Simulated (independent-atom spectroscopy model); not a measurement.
Calculated: specular X-ray reflectivity by Parratt recursion with Névot-Croce roughness and Henke factors; no beam divergence or background; θ is the grazing angle of incidence, not 2θ. Photon energy 6930.3 eV (λ = 1.7890 Å).

Task: A film of Sn lies on Si (density 2.33 g/cm³, roughness 0.89 nm). What thickness, density and surface roughness give this curve?

```
θ (°)  log₁₀ R
 0.08    -0.03
 0.11    -0.04
 0.14    -0.05
 0.17    -0.06
  0.2    -0.07
 0.23    -0.09
 0.26    -0.10
 0.29    -0.13
 0.32    -0.16
 0.35    -0.21
 0.38    -0.30
 0.41    -0.52
 0.44    -0.77
 0.47    -1.02
  0.5    -1.29
 0.53    -1.27
 0.56    -1.53
 0.59    -1.82
 0.62    -1.68
 0.65    -1.77
 0.68    -2.15
 0.71    -2.20
 0.74    -2.03
 0.77    -2.17
  0.8    -2.56
 0.83    -2.56
 0.86    -2.37
 0.89    -2.47
 0.92    -2.84
 0.95    -2.92
 0.98    -2.69
 1.01    -2.72
 1.04    -3.03
 1.07    -3.26
  1.1    -3.04
 1.13    -2.97
 1.16    -3.17
 1.19    -3.50
 1.22    -3.40
 1.25    -3.24
```

Result: The curve was made with thickness 36.5 nm, density 6.82 g/cm³ and roughness 0.54 nm. In a fit the fringe spacing fixes the thickness, the fringe contrast, and the critical angle where the film's is the higher one, the density, and the decay at high angle the roughness. Three successive clear minima on this grid, from 0.95° to 1.19°, give λ/(2Δsin θ) ≈ 43 nm without a refraction correction.
